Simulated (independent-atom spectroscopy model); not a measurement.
**Microprobe k-ratios of BPd₂**

Material: BPd₂, density 9.928 g/cm³ (from a cell in the Crystallography Open Database). Simulated microprobe data: single-scattering Monte Carlo (8000 tracks, Dirac elastic cross sections, Joy-Luo stopping), k-ratios against notional pure-element standards, absorption on the way out, no fluorescence or Coster-Kronig feeding. H to Be give no line. Absorption of lines under 1 keV comes from tables that are poor there, so their k-ratios are uncertain by tens of per cent; lines near an edge of the matrix are ill-defined too.

Input settings:

```yaml
task: "epma"
elements: ["B", "Pd"]
counts: [1, 2]
density: 9.928   # g/cm^3
beam_energy: 10.0   # keV
take_off_angle: 40   # deg
```

Beam 10 keV at normal incidence, take-off angle 40°.

```tsv
line	mass share (%)	k-ratio	k / mass fraction	escaping fraction	mean depth (nm)
B Kα	4.8	0.0686	1.42	0.50	100
Pd Lα	95.2	0.930	0.98	0.94	80
```

Run: 0.45 s of CPU time on 1 thread of Intel(R) Xeon(R) Processor @ 2.60GHz (shared host), peak memory 0.87 GiB. The time includes the standards where they had not yet been cached.
